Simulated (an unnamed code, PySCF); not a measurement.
## H2BN (SMILES B=N): values from several kinds of calculation

```csv
quantity,value,level,conditions
dipole moment,0.45 D,"HF/def2-TZVPD, PySCF",[1]
dipole moment,0.09 D,"PBE/def2-TZVPD, PySCF",[1]
dipole moment,0.09 D,"PBE/def2-TZVPD, PySCF",[2]
dipole moment,0.06 D,"PBE0/def2-TZVPD, PySCF",[1]
dipole moment,0.00 D,"r2SCAN/def2-TZVPD, PySCF",[2]
highest occupied level,-11.68 eV,"HF/def2-TZVPD, PySCF",[1]
highest occupied level,-7.27 eV,"PBE/def2-TZVPD, PySCF",[2]
highest occupied level,-7.26 eV,"PBE/def2-TZVPD, PySCF",[1]
highest occupied level,-8.59 eV,"PBE0/def2-TZVPD, PySCF",[1]
highest occupied level,-7.49 eV,"r2SCAN/def2-TZVPD, PySCF",[2]
mean static polarisability,21.6 bohr³,"HF/def2-TZVPD, PySCF",[1]
mean static polarisability,23.6 bohr³,"PBE/def2-TZVPD, PySCF",[1]
mean static polarisability,23.6 bohr³,"PBE/def2-TZVPD, PySCF",[2]
mean static polarisability,22.8 bohr³,"PBE0/def2-TZVPD, PySCF",[1]
orbital gap,13.01 eV,"HF/def2-TZVPD, PySCF",[1]
orbital gap,6.93 eV,"PBE/def2-TZVPD, PySCF",[1]
orbital gap,6.94 eV,"PBE/def2-TZVPD, PySCF",[2]
orbital gap,9.01 eV,"PBE0/def2-TZVPD, PySCF",[1]
orbital gap,7.63 eV,"r2SCAN/def2-TZVPD, PySCF",[2]
atomisation energy,354.1 kcal/mol,"CCSD(T)/CBS(cc-pVQZ,cc-pV5Z) + [CCSDT(Q) - CCSD(T)]/cc-pVQZ + [CCSDTQ - CCSDT(Q)]/cc-pVDZ + core + X2C, the unnamed code",[3]
atomisation energy De,1475.2 kJ/mol,"CCSD(T)/CBS(aug-cc-pVTZ,aug-cc-pVQZ), the unnamed code",[4]
vertical ionisation energy (to the doublet),11.53 eV,"CCSD(T)/CBS(def2-TZVPPD,def2-QZVPPD), the unnamed code",[4]
```

[1] gas phase, geometry B3LYP-D3(BJ)/def2-TZVPD. [2] gas phase, geometry PBE0-D3(BJ)/def2-TZVPD. [3] electronic, to ground-state atoms. No spin-orbit coupling. [4] geometry B3LYP-D3(BJ)/def2-TZVP (unnamed code). Frozen core, no spin-orbit coupling.

Each value carries the errors of the level beside it; levels differ from row to row.
